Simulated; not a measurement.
YCo₃B₂:
```
CELL_PARAMETERS angstrom
      5.01344     0.00000     0.00000
     -2.50672     4.34177     0.00000
      0.00000     0.00000     3.00016
ATOMIC_POSITIONS crystal
  Y  0.00000 0.00000 0.00000
  Co 0.50000 0.00000 0.50000
  Co 0.50000 0.50000 0.50000
  Co 0.00000 0.50000 0.50000
  B  0.33333 0.66667 0.00000
  B  0.66667 0.33333 0.00000
```

Relaxed with PBE.

Q: Map the valence electron density (e/Å³), cut off at 2 on the plane through (0.000, 0.000, 0.000) spanned by u = [0, 0, 1] and v = [1, -1, 0] in lattice vectors, from the unnamed program at the PBE level (PAW).

A: x is the fraction of u, y of v (the angle between them is 90°; rows are the nearest grid lines); atoms in the plane: Y at (0.00, 0.00), Co at (0.50, 0.50), B at (0.00, 0.33), B at (0.00, 0.67).
```
|@@@@#-     -#@@@@|
|@@@@=.     .=@@@@|
|@@%+:.     .:+%@@|
|..             ..|
|                 |
|.................|
|.................|
|::-::.......::-::|
|..--:.......:--..|
|:::::::---:::::::|
|...::-#@@@#-::...|
|  .:+@@@@@@@+:.  |
|  .:+@@@@@@@+:.  |
|...::-#@@@#-::...|
|:::::::---:::::::|
|..--:.......:--..|
|::-::.......::-::|
|.................|
|.................|
|                 |
|..             ..|
|@@%+:.     .:+%@@|
|@@@@=.     .=@@@@|
|@@@@#-     -#@@@@|
```
Scale: ten equal steps from 0.121 (start of ' ') to 2.00 (end of '@'), in the order ' .:-=+*#%@'; x runs from 0.000 to 1.00, y from 0.000 (bottom) to 1.00 (top).

The density is the valence pseudo-density with augmentation charge, so density and ELF within about 1 Å of a nucleus are not all-electron values.

Space group P6/mmm. The workflow started from a Materials Project entry (that database holds measured and hypothetical structures alike); the Crystallography Open Database files this formula in space group No. 191, but the cells were not matched. Its standing as an ambient phase is unchecked. Symmetry was held in the PBE relaxation; of distortions, only those at the zone centre were tested. The workflow began spin-polarised and lost its moments.

Potentials: the later of the program's two PAW sets.
